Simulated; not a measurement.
# From formation energies to a reaction energy: BeCd2F3

Method: DFT PBE, scalar-relativistic, plane waves, PAW. All cells share a 420 eV cutoff and Γ-centred k meshes spaced at most about 0.3 Å⁻¹ (about 0.25 or finer for metals, 2π included). No spin polarisation.

The zero of energy is the elements' standard structures at the same level (F₂ as a molecule); no fitted shifts are applied.

Temperature and zero-point effects are left out. No dispersion correction is applied, so the spacing and binding between layers, chains or molecules are poorly described (BeCd2F3 P-6m2). In BeCd2F3 P-6m2 an odd number of electrons in the primitive cell allows no gap without spin; a larger cell or a magnetic state could open one.

A trial structure of BeCd2F3 (reached from: ordered mixture on the cation sites of tungsten carbide; relaxed: space group P-6m2 (No. 187), a = 2.811 Å, c = 14.472 Å) has a formation energy of -1.574 eV/atom. At its composition the lowest mixture among the elements and 2 reference phases computed alike (others may be missing) consists of these:

| phase | source | ΔE_f (eV/atom) |
| --- | --- | --- |
| Cd (solid) | element | -0.003 |
| BeF2 (P3_121) | Materials Project | -3.252 |
| CdF2 (Fm-3m) | COD | -2.177 |

The lowest database cell of Cd (-0.003) lies slightly below the reference, hence the non-zero entry.

Task: Write the balanced decomposition and find its energy per atom, per formula unit and per mole of formula units.

Result: Balancing Be, Cd and F gives 2 BeCd2F3 → 3 Cd + 2 BeF2 + CdF2. The left side holds 12 atoms, and the products take 3/12 (Cd), 6/12 (BeF2) and 3/12 (CdF2) of them. The mixture therefore lies at 3/12 × (-0.003) + 6/12 × (-3.252) + 3/12 × (-2.177) = -2.171 eV/atom. The reaction energy is -2.171 − (-1.574) = -0.597 eV/atom. Times 6 atoms that is -3.582 eV per BeCd2F3, and times 96.485 it is -346 kJ per mole of BeCd2F3. Decomposition is downhill, so the trial structure is unstable against this mixture.
